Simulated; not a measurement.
AgBr:
```yaml
crystal:
  lattice:
    - [0.00000, 2.89240, 2.89240]
    - [2.89240, 0.00000, 2.89240]
    - [2.89240, 2.89240, 0.00000]
  atoms:
    - { symbol: Ag, position: [0.50000, 0.50000, 0.50000] }
    - { symbol: Br, position: [0.00000, 0.00000, 0.00000] }
```

Relaxed with r²SCAN.

Question: Map the electron localisation function on the plane through (0.500, 0.500, 0.500) spanned by u = [1, 0, 0] and v = [0, 1, -1] in lattice vectors, from r²SCAN (plane waves, PAW).

Answer: x is the fraction of u, y of v (the angle between them is 90°; rows are the nearest grid lines); atoms in the plane: Ag at (0.00, 0.00), Br at (0.50, 0.50).
```
y \ x  0.000  0.100  0.200  0.250  0.350  0.450  0.550  0.650  0.750  0.800  0.900   1.00
-----  -----  -----  -----  -----  -----  -----  -----  -----  -----  -----  -----  -----
1.00   0.865  0.670  0.428  0.258  0.081  0.039  0.039  0.081  0.258  0.428  0.670  0.865
0.900  0.670  0.584  0.340  0.182  0.081  0.159  0.159  0.081  0.182  0.340  0.584  0.670
0.850  0.561  0.490  0.231  0.118  0.146  0.437  0.437  0.146  0.118  0.231  0.490  0.561
0.750  0.258  0.182  0.097  0.175  0.688  0.836  0.836  0.688  0.175  0.097  0.182  0.258
0.700  0.139  0.099  0.169  0.429  0.836  0.874  0.874  0.836  0.429  0.169  0.099  0.139
0.600  0.051  0.107  0.607  0.798  0.847  0.255  0.255  0.847  0.798  0.607  0.107  0.051
0.550  0.040  0.159  0.705  0.836  0.753  0.008  0.008  0.753  0.836  0.705  0.159  0.040
0.450  0.040  0.159  0.705  0.836  0.753  0.008  0.008  0.753  0.836  0.705  0.159  0.040
0.400  0.051  0.107  0.607  0.798  0.847  0.255  0.255  0.847  0.798  0.607  0.107  0.051
0.300  0.139  0.099  0.169  0.429  0.836  0.874  0.874  0.836  0.429  0.169  0.099  0.139
0.250  0.258  0.182  0.097  0.175  0.688  0.836  0.836  0.688  0.175  0.097  0.182  0.258
0.150  0.561  0.490  0.231  0.118  0.146  0.437  0.437  0.146  0.118  0.231  0.490  0.561
0.100  0.670  0.584  0.340  0.182  0.081  0.159  0.159  0.081  0.182  0.340  0.584  0.670
0.000  0.865  0.670  0.428  0.258  0.081  0.039  0.039  0.081  0.258  0.428  0.670  0.865
```

The density is the valence pseudo-density with augmentation charge, so density and ELF within about 1 Å of a nucleus are not all-electron values.

Space group Fm-3m (rock salt). The r²SCAN relaxation kept the symmetry of its start; phonons on a q-mesh show no instability. No spin polarisation was allowed.

Potentials: the later of the program's two PAW sets.
